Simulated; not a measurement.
InP:
Space group P6₃mc (No. 186); a = b = 4.111 Å, c = 6.753 Å, α = β = 90.00°, γ = 120.00°

```
atom  site  symmetry       x       y       z
----  ----  --------  ------  ------  ------
In      2b       3m.  0.3333  0.6667  0.0003
P       2b       3m.  0.3333  0.6667  0.3747
```

Relaxed with LDA.

Task: Decompose the optical modes at the zone centre into irreducible representations, and say which are infrared and Raman allowed.

Result: Point group 6mm: Γ_opt = A1 + 2B1 + E1 + 2E2. Infrared: A1, E1. Raman: A1, E1, E2.

Task: Assign frequencies (DFPT, plane-wave PAW LDA; without the LO–TO term).

Result: E2 51, B1 164, A1 302, E2 306, E1 307, B1 334 cm⁻¹.

Subscripts of B labels follow the axes of the standard setting.

Space group P6_3mc (wurtzite). The workflow started from a Materials Project entry (that database holds measured and hypothetical structures alike); the Crystallography Open Database copy checked does not list it. It is not the phase usual at ambient conditions (space group No. 216). The LDA relaxation kept the symmetry of its start; of distortions, only those at the zone centre were tested.

Potentials: the later of the program's two PAW sets.
